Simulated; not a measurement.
## How far is this TiC3 from the hull?

The calculation used DFT PBE, scalar-relativistic, plane waves, PAW. Settings: cutoff 420 eV, Γ-centred meshes spaced at most about 0.3 Å⁻¹, and about 0.25 Å⁻¹ or finer for metals (2π included), Gaussian smearing. No spin polarisation.

Formation energies are uncorrected and refer to the elements' standard structures at the same level.

These are static total energies at zero pressure. The reference form of C is held partly by dispersion forces, which this level lacks.

The competitors are the elements and 4 reference phases of this chemical system (from databases or known types: Ti2C, Ti3C2, Ti8C5, TiC), relaxed at the same level; other known phases may be missing.

The candidate was reached from: Mo3Os type (Pm-3n).

```cif
data_structure
_symmetry_space_group_name_H-M 'P 1'
_symmetry_Int_Tables_number 1
_cell_length_a 4.0593
_cell_length_b 4.0593
_cell_length_c 4.0593
_cell_angle_alpha 90.000
_cell_angle_beta 90.000
_cell_angle_gamma 90.000
_cell_volume 66.89
loop_
_atom_site_label
_atom_site_type_symbol
_atom_site_fract_x
_atom_site_fract_y
_atom_site_fract_z
_atom_site_occupancy
Ti1 Ti 0.00000 0.00000 0.00000 1
Ti2 Ti 0.50000 0.50000 0.50000 1
C1 C 0.25000 0.00000 0.50000 1
C2 C 0.75000 0.00000 0.50000 1
C3 C 0.00000 0.50000 0.25000 1
C4 C 0.00000 0.50000 0.75000 1
C5 C 0.50000 0.75000 0.00000 1
C6 C 0.50000 0.25000 0.00000 1
```

Task: Where does it stand against these competitors?

Result: Not stable. Its formation energy is 1.982 eV/atom. The lowest competing mixture at this composition is this:

| phase | space group | source | share of atoms | ΔE_f (eV/atom) |
| --- | --- | --- | --- | --- |
| C | - | element | 0.5000 | -0.0002 |
| TiC | Fm-3m (No. 225) | textbook type | 0.5000 | -0.831 |

The lowest database cell of C (-0.0002) lies slightly below the reference, hence the non-zero entry.

The mixture lies at -0.416 eV/atom, and the candidate lies 2.40 eV/atom above it. The candidate matches no cell in the subsets of the Crystallography Open Database and the Materials Project at hand. The margin is far too high for a likely synthesis. It has the A15 type.
